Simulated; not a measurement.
Zn5O2 and its competing phases

The calculation used an electronic-structure code, DFT PBE, scalar-relativistic, plane waves, PAW. All cells share a 420 eV cutoff and Γ-centred k meshes spaced about 0.3 Å⁻¹ or finer (0.25 for metals, 2π included). No spin polarisation.

Energies over the elements count from the elements' standard structures at the same level (O₂ as a molecule), with no fitted energy shifts.

These are static total energies at zero pressure.

The competitors are the elements and 3 reference phases of this chemical system (from databases or known types: Zn5O12, ZnO, ZnO2), relaxed at the same level; other known phases may be missing.

The candidate was reached from: a cell proposed by chemical analogy.

Space group P3m1 (No. 156). a = 3.139 Å, b = 3.139 Å, c = 11.592 Å, α = 90.00°, β = 90.00°, γ = 120.00°
```json
{"atom": "Zn", "site": "1b", "symmetry": "3m.", "x": "0.3333", "y": "0.6667", "z": "0.4845"}
{"atom": "Zn", "site": "1a", "symmetry": "3m.", "x": "0.0000", "y": "0.0000", "z": "0.2411"}
{"atom": "Zn", "site": "1c", "symmetry": "3m.", "x": "0.6667", "y": "0.3333", "z": "0.0034"}
{"atom": "Zn", "site": "1c", "symmetry": "3m.", "x": "0.6667", "y": "0.3333", "z": "0.6691"}
{"atom": "Zn", "site": "1b", "symmetry": "3m.", "x": "0.3333", "y": "0.6667", "z": "0.8411"}
{"atom": "O", "site": "1a", "symmetry": "3m.", "x": "0.0000", "y": "0.0000", "z": "0.4092"}
{"atom": "O", "site": "1c", "symmetry": "3m.", "x": "0.6667", "y": "0.3333", "z": "0.1716"}
```

**Question.** Is it stable, and against what?

**Answer.** Not stable. Its formation energy is -0.691 eV/atom. The lowest competing mixture at this composition is this:

```json
{"phase": "Zn", "space group": "-", "source": "element", "share of atoms": "0.4286", "ΔE_f (eV/atom)": "-0.0039"}
{"phase": "ZnO", "space group": "P6_3mc (No. 186)", "source": "Materials Project", "share of atoms": "0.5714", "ΔE_f (eV/atom)": "-1.424"}
```

The lowest database cell of Zn (-0.0039) lies slightly below the reference, hence the non-zero entry.

The mixture lies at -0.815 eV/atom, and the candidate lies 124 meV/atom above it. The candidate matches no cell in the subsets of the Crystallography Open Database and the Materials Project at hand. It is metastable at best. Phonons aren't part of this comparison.
